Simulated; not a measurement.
Ta (bcc (W type)), relaxed and computed with several functionals (plane waves, PAW). Much of their spread follows the volume that each gives.

| functional | V (Å³/atom) | B₀ by P(V) fit (GPa) |
|---|---|---|
| PBEsol | 17.67 | 210 |
| PBE | 18.28 | 196 |
| r²SCAN | 18.05 | 202 |
| LDA | 17.21 | ? |

Q: Fit a straight line to ln B₀ against ln V and predict the withheld value.

A: Least squares on the 3 shown rows: ln B₀ = -2.01 × ln V + (11.121), with a scatter of 0.2 %. For LDA this gives 222. The run itself gave 219, a miss of 1.4 % of that.

All cells were relaxed under the symmetry of their starts (and spin orders); stability against distortions was not tested throughout. Rows with no word on spin ran without spin polarisation. Spin–orbit coupling is left out wherever it is not named.

Potentials: the earlier of the program's two PAW sets. The files were generated under PBE; for other functionals the program regenerates the frozen cores, and for LDA and PBEsol the local potential too.

The program is a plane-wave DFT code.
